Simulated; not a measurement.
Zr₃N₄:
```cif
data_N16Zr12
_chemical_formula_sum 'N16 Zr12'
_space_group_name_H-M_alt 'I-43d'
_space_group_IT_number 220
_space_group_name_Hall 'I -4bd 2c 3'
_cell_length_a 6.77625
_cell_length_b 6.77625
_cell_length_c 6.77625
_cell_angle_alpha 90.000
_cell_angle_beta 90.000
_cell_angle_gamma 90.000
loop_
_atom_site_label
_atom_site_type_symbol
_atom_site_symmetry_multiplicity
_atom_site_Wyckoff_symbol
_atom_site_fract_x
_atom_site_fract_y
_atom_site_fract_z
_atom_site_occupancy
N1 N 16 c 0.06475 0.06475 0.06475 1
Zr1 Zr 12 a 0.00000 0.25000 0.37500 1
```
(The calculation used a cell of 14 atoms; values per cell refer to that cell.)

Relaxed with r²SCAN.

Task: Give the optical modes at the zone centre with their infrared and Raman activity from DFPT, plane-wave PAW r²SCAN.

Result: Transverse frequencies, without the LO–TO term; a row sums one degenerate level.

| ω (cm⁻¹) | degeneracy | IR ((D/Å)²/amu) | Raman (Å⁴/amu) | activity |
|---|---|---|---|---|
| 127 | 3 | 0.01 | 61 | IR+Raman |
| 144 | 2 | 0.00 | 120 | Raman |
| 188 | 3 | 0.00 | 0 | silent |
| 246 | 1 | 0.00 | 0 | silent |
| 257 | 3 | 254.76 | 150 | IR+Raman |
| 292 | 1 | 0.00 | 2100 | Raman |
| 302 | 3 | 0.00 | 0 | silent |
| 344 | 3 | 202.09 | 950 | IR+Raman |
| 394 | 3 | 245.98 | 240 | IR+Raman |
| 399 | 3 | 0.00 | 0 | silent |
| 478 | 3 | 0.00 | 0 | silent |
| 494 | 3 | 0.45 | 40 | IR+Raman |
| 572 | 1 | 0.00 | 0 | silent |
| 591 | 2 | 0.00 | 36 | Raman |
| 654 | 3 | 0.00 | 0 | silent |
| 676 | 2 | 0.00 | 170 | Raman |

Task: How high does the top mode go among those that the LO–TO term moves?

Result: 635 cm⁻¹ for q along x.

Symmetry was held in the r²SCAN relaxation; of distortions, only those at the zone centre were tested. The run is not spin-polarised.

Potentials: the later of the program's two PAW sets.
